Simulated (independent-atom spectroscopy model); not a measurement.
# X-ray reflectivity of PbS / Pt / CeO₂ / Pd / SiC

Model calculation of the specular X-ray reflectivity by Parratt recursion with Névot-Croce roughness and Henke factors; no beam divergence or background; θ is the grazing angle of incidence, not 2θ. Photon energy 8047.8 eV; layers from the top.

```tsv
layer	density (g/cm³)	thickness (nm)	roughness of its top (nm)
PbS	7.44	7.83	0.99
Pt	19.19	1.9	0.41
CeO₂	6.19	18.9	0.17
Pd	11.16	5.01	0.64
SiC	3.21	substrate	0.12
```

(θ (°), log₁₀ R): (0.080, -0.02), (0.110, -0.03), (0.140, -0.04), (0.170, -0.05), (0.200, -0.06), (0.230, -0.07), (0.260, -0.09), (0.290, -0.12), (0.320, -0.15), (0.350, -0.24), (0.380, -0.33), (0.410, -0.44), (0.440, -0.90), (0.470, -1.27), (0.500, -1.09), (0.530, -1.17), (0.560, -1.22), (0.590, -1.55), (0.620, -2.16), (0.650, -1.36), (0.680, -1.09), (0.710, -1.15), (0.740, -1.49), (0.770, -1.87), (0.800, -1.69), (0.830, -1.56), (0.860, -1.66), (0.890, -1.93), (0.920, -2.24), (0.950, -2.25), (0.980, -2.11), (1.010, -2.07), (1.040, -2.18), (1.070, -2.35), (1.100, -2.30), (1.130, -2.12), (1.160, -2.06), (1.190, -2.20), (1.220, -2.53), (1.250, -2.78), (1.280, -2.54), (1.310, -2.35), (1.340, -2.35), (1.370, -2.55), (1.400, -2.98), (1.430, -3.40), (1.460, -2.99), (1.490, -2.71), (1.520, -2.66), (1.550, -2.82)

The reflectivity stays below one half from 0.38° on. Away from its ends the grid shows 7 minima deeper than 0.02 in log₁₀ R, and log₁₀ R is -2.8 at 1.55°.
